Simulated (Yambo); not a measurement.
Yambo run on SiO$_{2}$ (space group C2/c, No. 15). The wavefunctions come from this Quantum ESPRESSO step (PBEsol, PseudoDojo standard norm-conserving files, scalar-relativistic):

```
&CONTROL
  calculation = 'nscf'
  pseudo_dir = './pseudo'
  outdir = './out'
/
&SYSTEM
  ibrav = 0
  nat = 12
  ntyp = 2
  ecutwfc = 84.0
  ecutrho = 336.0
  occupations = 'fixed'
  force_symmorphic = .true.
  nbnd = 305
/
&ELECTRONS
  conv_thr = 1.2000000000000002e-08
  diago_full_acc = .true.
  diago_thr_init = 1e-08
/
ATOMIC_SPECIES
O 15.9990 O.upf
Si 28.0850 Si.upf
CELL_PARAMETERS angstrom
  5.459710000000  -4.219455000000   0.000000000000
  5.459710000000   4.219455000000   0.000000000000
 -2.055349000000   0.000000000000   4.651016000000
ATOMIC_POSITIONS crystal
O   0.220670000000   0.144230000000   0.591530000000
O   0.779330000000   0.855770000000   0.408470000000
O   0.855770000000   0.779330000000   0.908470000000
O   0.144230000000   0.220670000000   0.091530000000
O   0.160580000000   0.839420000000   0.750000000000
O   0.839420000000   0.160580000000   0.250000000000
O   0.000000000000   0.500000000000   0.500000000000
O   0.500000000000   0.000000000000   0.000000000000
Si   0.743240000000   0.949040000000   0.140300000000
Si   0.256760000000   0.050960000000   0.859700000000
Si   0.050960000000   0.256760000000   0.359700000000
Si   0.949040000000   0.743240000000   0.640300000000
K_POINTS automatic
2 2 4 0 0 0
```

Yambo input:

```
rim_cut
gw0
dyson
el_el_corr
HF_and_locXC
ppa
em1d
RandQpts= 1000000
RandGvec= 1 Ry
EXXRLvcs= 84 Ry
VXCRLvcs= 336 Ry
Chimod= "HARTREE"
% BndsRnXp
 1 | 304 |
%
NGsBlkXp= 7 Ry
% LongDrXp
 1.0 | 1.0 | 1.0 |
%
PPAPntXp= 27.2114 eV
% GbndRnge
 1 | 304 |
%
GTermKind= "BG"
DysSolver= "n"
ExtendOut
% QPkrange
 1 | 1 | 32 | 33 |
 4 | 4 | 32 | 33 |
 6 | 6 | 32 | 33 |
 7 | 7 | 32 | 33 |
 9 | 9 | 32 | 33 |
 10 | 10 | 32 | 33 |
 12 | 12 | 32 | 33 |
%
```

k points by index: 1 = Γ, 4 = (0, -0.5, 0), 6 = (0, -0.5, -0.5), 7 = (-0.5, -0.5, 0), 9 = (-0.5, -0.5, -0.5), 10 = (0.5, 0, 0), 12 = (0.5, 0, 0.5).

The o-*.qp file then holds:

```
#    K-point    Band    Eo [eV]    E [eV]    E-Eo [eV]    Vxc [eV]    Vnlxc [eV]    Sc|Eo [eV]    Sc|E [eV]    dSc/dw|Eo [eV]    Re(Z)    Im(Z)
#
    1    32    -0.101104    -2.065313    -1.964209    -19.85661    -25.84198    3.604157    4.021156    -5.776619    0.824886    -0.001038
    1    33    5.786005    6.817011    1.031006    -8.504224    -4.728588    -2.620509    -2.744629    -3.275688    0.892554    -0.680877E-3
    4    32    -0.046638    -2.003189    -1.956550    -19.83420    -25.79960    3.593655    4.008858    -5.774250    0.824945    -0.001037
    4    33    6.789797    8.100319    1.310522    -10.18651    -5.855134    -2.844896    -3.020853    -3.653315    0.881634    -0.764768E-3
    6    32    -0.013076    -1.968003    -1.954927    -19.89842    -25.85954    3.592044    4.006185    -5.764259    0.825195    -0.001030
    6    33    7.937181    9.485009    1.547827    -11.25196    -6.408417    -3.073650    -3.295713    -3.903832    0.874536    -0.511474E-3
    7    32    0.000000    -1.951410    -1.951410    -19.84956    -25.80438    3.589577    4.003414    -5.770415    0.825041    -0.001037
    7    33    7.673582    9.120249    1.446667    -10.88105    -6.259043    -2.972000    -3.175338    -3.824616    0.876768    -0.487753E-3
    9    32    -0.278893    -2.271415    -1.992521    -19.57531    -25.55859    3.569113    3.990758    -5.757984    0.825352    -0.001042
    9    33    8.156820    9.406365    1.249545    -9.119017    -5.079231    -2.630802    -2.790241    -3.471897    0.886847    -0.740865E-3
    10    32    -0.046638    -2.003093    -1.956455    -19.83420    -25.79963    3.593795    4.008980    -5.774282    0.824944    -0.001037
    10    33    6.789797    8.100256    1.310459    -10.18651    -5.855147    -2.844948    -3.020902    -3.653442    0.881630    -0.764787E-3
    12    32    -0.013076    -1.968234    -1.955158    -19.89842    -25.85953    3.591770    4.005946    -5.764067    0.825200    -0.001030
    12    33    7.937181    9.485066    1.547885    -11.25196    -6.408418    -3.073588    -3.295655    -3.903750    0.874538    -0.511396E-3
```
(The two width columns are left out.) Convergence of these settings isn't established.

Geometry of the Materials Project entry, not relaxed at this level.

This is not the ordinary phase of the substance.
